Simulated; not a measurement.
## Polymorphs of LuTiO3

The calculation used an electronic-structure code, DFT PBE, scalar-relativistic, plane waves, PAW. All cells share a 420 eV cutoff and Γ-centred k meshes spaced at most about 0.3 Å⁻¹ (about 0.25 or finer for metals, 2π included). Spin is collinear in cells that carry moments; the others ran without spin or lost their moments.

Formation energies are uncorrected and refer to the elements' standard structures at the same level (O₂ as a molecule).

Temperature and zero-point effects are left out. Larger cells and other orderings weren't all tried, so the list isn't exhaustive. In such compounds of Ti a zero gap at this level may well be an artefact, since no Hubbard U is applied. In P-6m2 an odd number of electrons in the primitive cell allows no gap without spin; a larger cell or a magnetic state could open one. A magnetic state wasn't ruled out in cells without spin, among them P6_3/mmc, P-6m2. The magnetic state reached may not be the lowest.

Invented guesses were relaxed alike, and ends that match in structure, energy and magnetic state were merged. ΔE counts from the first row. Coordination counts O atoms around Lu and Ti (those within 1.25 times the shortest such distance or 1.15 times the sum of covalent radii, 1.27 where that leaves under three). The ends were matched against large subsets of the Crystallography Open Database and the Materials Project, so a missing match doesn't prove that a structure is unreported.

| # | reached from | type and space group | atoms | Å³/atom | coordination | ΔE (meV/atom) | gap on mesh (eV) | moments | in databases |
| --- | --- | --- | --- | --- | --- | --- | --- | --- | --- |
| 1 | a cell proposed by chemical analogy | P6_3/mmc (No. 194) | 10 | 12.6 | Lu 6, Ti 5 | 0 | 0.00 | none | no match |
| 2 | a cell proposed by chemical analogy | Cmcm (No. 63) | 10 | 11.0 | Lu 8, Ti 6 | 13 | 0.00 | parallel, 0.3 μB | no match |
| 3 | a cell proposed by chemical analogy | R3c (No. 161) | 10 | 12.0 | Lu 6, Ti 6 | 30 | 0.00 | parallel, 0.6 μB | no match |
| 4 | a cell proposed by chemical analogy | Imma (No. 74) | 10 | 11.7 | Lu 5, Ti 6 | 86 | 0.00 | parallel, 0.6 μB | no match |
| 5 | random cell | P-6m2 (No. 187) | 5 | 12.7 | Lu 6, Ti 5 | 171 | 0.00 | none | no match |

The lowest: Space group P6_3/mmc (No. 194), hexagonal, a = 3.445 Å, c = 12.216 Å. Lu has 6 O at 2.24 Å, 2 O at 3.05 Å, 6 Lu at 3.45 Å and 6 Ti at 3.64 Å; around Ti lie 5 O at 1.99–2.01 Å, 6 Ti at 3.45 Å and 6 Lu at 3.64 Å; O on a site of symmetry 3m is surrounded by 1 Ti at 2.01 Å and 3 Lu at 2.24 Å; O on a site of symmetry -6m2 is surrounded by 3 Ti at 1.99 Å. Its energy over the elements is −3.15 eV/atom. It lies below the elements, which doesn't yet make it stable against other compounds or structures. An observed structure of this formula, if there is one, may be missing.

```xyz
10
Lattice="3.4452 0.0000 0.0000 -1.7226 2.9836 0.0000 0.0000 0.0000 12.2160" Properties=species:S:1:pos:R:3 pbc="T T T"
Lu    0.0000    0.0000    6.1080
Lu    0.0000    0.0000    0.0000
Ti    0.0000    1.9891    3.0540
Ti    1.7226    0.9945    9.1620
O     0.0000    1.9891    1.0394
O     0.0000    1.9891    5.0686
O     0.0000    0.0000    3.0540
O     1.7226    0.9945   11.1766
O     1.7226    0.9945    7.1474
O     0.0000    0.0000    9.1620
```

The second: Space group Cmcm (No. 63), orthorhombic, a = 3.055 Å, b = 9.964 Å, c = 7.208 Å. Around Lu lie 6 O at 2.24–2.33 Å, 2 O at 2.51 Å, 2 Lu at 3.05 Å, 2 Ti at 3.08 Å, 1 O at 3.35 Å and 4 Ti at 3.43 Å; around Ti lie 6 O at 1.99–2.10 Å, 2 Ti at 3.05 Å, 2 Lu at 3.08 Å and 4 Lu at 3.43 Å; O on a site of symmetry m2m is surrounded by 2 Ti at 1.99 Å and 2 Lu at 2.24 Å; O on a site of symmetry m has 2 Ti at 2.10 Å, 2 Lu at 2.33 Å and 1 Lu at 2.51 Å. Counting O atoms around Lu and Ti, the first has Lu 6, Ti 5 and the second has Lu 8, Ti 6. Cells relaxed within their symmetry can be saddle points.

```
CELL_PARAMETERS angstrom
1.52734 -4.98190 0.00000
1.52734 4.98190 0.00000
0.00000 0.00000 7.20850
ATOMIC_POSITIONS crystal
Lu 0.25034 0.74966 0.25000
Lu 0.74966 0.25034 0.75000
Ti 0.00000 0.00000 0.00000
Ti 0.00000 0.00000 0.50000
O 0.91443 0.08557 0.25000
O 0.08557 0.91443 0.75000
O 0.36302 0.63698 0.93803
O 0.36302 0.63698 0.56197
O 0.63698 0.36302 0.43803
O 0.63698 0.36302 0.06197
```

Some candidate types were left out of the draw beforehand, so a known form may be missing.
